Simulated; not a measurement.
## Property card for NbNO

NbNO:
```yaml
crystal:
  lattice:
    - [5.12351, 0.00000, 0.00000]
    - [0.00000, 4.85673, 0.00000]
    - [0.00000, 0.00000, 4.96469]
  atoms:
    - { symbol: Nb, position: [0.02799, 0.28304, 0.23923] }
    - { symbol: Nb, position: [0.97201, 0.71696, 0.73923] }
    - { symbol: Nb, position: [0.52799, 0.71696, 0.23923] }
    - { symbol: Nb, position: [0.47201, 0.28304, 0.73923] }
    - { symbol: O, position: [0.37414, 0.06652, 0.12125] }
    - { symbol: O, position: [0.62586, 0.93348, 0.62125] }
    - { symbol: O, position: [0.87414, 0.93348, 0.12125] }
    - { symbol: O, position: [0.12586, 0.06652, 0.62125] }
    - { symbol: N, position: [0.23047, 0.53938, 0.99552] }
    - { symbol: N, position: [0.76953, 0.46062, 0.49552] }
    - { symbol: N, position: [0.73047, 0.46062, 0.99552] }
    - { symbol: N, position: [0.26953, 0.53938, 0.49552] }
```

Space group Pca2_1 (No. 29); conventional cell a = 5.1235 Å, b = 4.8567 Å, c = 4.9647 Å, α = β = γ = 90.00°.

Method: PBEsol (plane waves, PAW). The cell and atoms are relaxed at this level. Other levels are named where they apply.

### Cell and energy

| Quantity | Value |
|---|---|
| Volume per atom | 10.29 Å³ |
| Density | 6.61 g/cm³ |
| Formation energy from the elements (no fitted shifts) | -1784 meV/atom |

### Electronic structure

| Property | Result |
|---|---|
| Band gap | 1.38 eV (smallest direct gap 1.40 eV) |
| Valence-band maximum | on the S–Y line, 58 % of the way from S (k = 0.208, -0.500, 0.000 in fractions of the reciprocal vectors) |
| Conduction-band minimum | at Y (k = 0.000, 0.500, 0.000 in fractions of the reciprocal vectors) |
| Electron effective mass | 0.40, 1.0, 3.3 mₑ (principal values) |

### Magnetism

| Quantity | Result |
|---|---|
| Magnetic order | non-magnetic (starting moments vanished) |

### Mechanics

| Property | Value |
|---|---|
| Bulk modulus (Birch–Murnaghan fit) | 229 GPa |
| Pressure derivative B′ | 7.1 |

### Dielectric response

| Property | Value |
|---|---|
| Electronic dielectric constant ε∞ (DFPT) | 11.4 (xx), 10.6 (yy), 10.9 (zz) |
| Born charges (a third of the trace) | Nb +6.65, O -3.04, N -3.61 e |

The start of the workflow was typed in or built on a structure type; neither database checked (COD, Materials Project) lists it. COD files the formula under space group No. 14. Its standing as an ambient phase is unchecked. The PBEsol relaxation kept the symmetry of its start; whether a distortion lowers the energy is not shown. The workflow began spin-polarised and lost its moments. The references are the lowest solids computed at this level, not always the standard phases (solids in place of the gases). Scalar-relativistic: spin–orbit coupling is off unless named, which matters more the heavier the elements.

Potentials: the earlier of the program's two PAW sets. The files were generated under PBE; for other functionals the program regenerates the frozen cores, and for LDA and PBEsol the local potential too.
